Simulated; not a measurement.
According to DFT-PBEsol with PAW potentials, C in the monoclinic phase (C2/c; C on 8f, C on 8f) relaxes to a = 4.611 Å, b = 9.148 Å, c = 3.598 Å, β = 115.6°.

It is gapped at this level: 0.17 eV (indirect). HSE06 on the same cell gives 0.95 eV. Electrons at the band edge weigh 0.38, 0.42, 2.3 mₑ (principal values).

The phonon dispersion is unstable, down to 29i cm⁻¹. The highest mode at Γ lies at 1315 cm⁻¹.

The start of the workflow was typed in or built on a structure type; neither database checked (COD, Materials Project) lists it. It is not the phase usual at ambient conditions (space group No. 194, 227). The PBEsol relaxation kept the symmetry of its start. The volume moved by 100 % from the start of the relaxation.

Potentials: the earlier of the program's two PAW sets. The files were generated under PBE; for other functionals the program regenerates the frozen cores, and for LDA and PBEsol the local potential too.
